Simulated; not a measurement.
# Is this ScSi5 stable against decomposition?

Level of theory: DFT PBE, scalar-relativistic, plane waves, PAW. All cells share a 420 eV cutoff and Γ-centred k meshes spaced at most about 0.3 Å⁻¹ (about 0.25 or finer for metals, 2π included). No spin polarisation.

Energies over the elements count from the elements' standard structures at the same level, with no fitted energy shifts.

All energies are static (0 K, no zero-point motion).

The competitors are the elements and 3 reference phases of this chemical system (from databases or known types: Sc5Si3, ScSi, ScSi2), relaxed at the same level; other known phases may be missing.

The candidate was reached from: 4-connected net of one element, guests in its cages, changed on relaxing.

```cif
data_structure
_symmetry_space_group_name_H-M 'P 1'
_symmetry_Int_Tables_number 1
_cell_length_a 6.9832
_cell_length_b 6.9832
_cell_length_c 4.4118
_cell_angle_alpha 90.000
_cell_angle_beta 90.000
_cell_angle_gamma 90.000
_cell_volume 215.14
loop_
_atom_site_label
_atom_site_type_symbol
_atom_site_fract_x
_atom_site_fract_y
_atom_site_fract_z
_atom_site_occupancy
Sc1 Sc 0.50000 0.00000 0.12246 1
Sc2 Sc 0.00000 0.50000 0.87754 1
Si1 Si 0.00000 0.75118 0.37579 1
Si2 Si 0.00000 0.24882 0.37579 1
Si3 Si 0.74882 0.50000 0.37579 1
Si4 Si 0.25118 0.50000 0.37579 1
Si5 Si 0.50000 0.25118 0.62421 1
Si6 Si 0.50000 0.74882 0.62421 1
Si7 Si 0.75118 0.00000 0.62421 1
Si8 Si 0.24882 0.00000 0.62421 1
Si9 Si 0.00000 0.00000 0.00000 1
Si10 Si 0.50000 0.50000 0.00000 1
```

The lowest competing mixture at this composition:

```tsv
phase	space group	source	share of atoms	ΔE_f (eV/atom)
Si	-	element	0.6667	-0.0007
ScSi	Cmcm (No. 63)	Materials Project	0.3333	-0.839
```

The lowest database cell of Si (-0.0007) lies slightly below the reference, hence the non-zero entry.

Question: What are the hull's energy here, the candidate's formation energy and its margin?

Answer: The hull lies at -0.280 eV/atom, the weighted sum of the last column. The candidate has 0.102 eV/atom, which is 0.38 eV/atom above it. The candidate matches no cell in the subsets of the Crystallography Open Database and the Materials Project at hand. The margin is far too high for a likely synthesis. It holds Si–Si nets (shortest 2.40 Å).
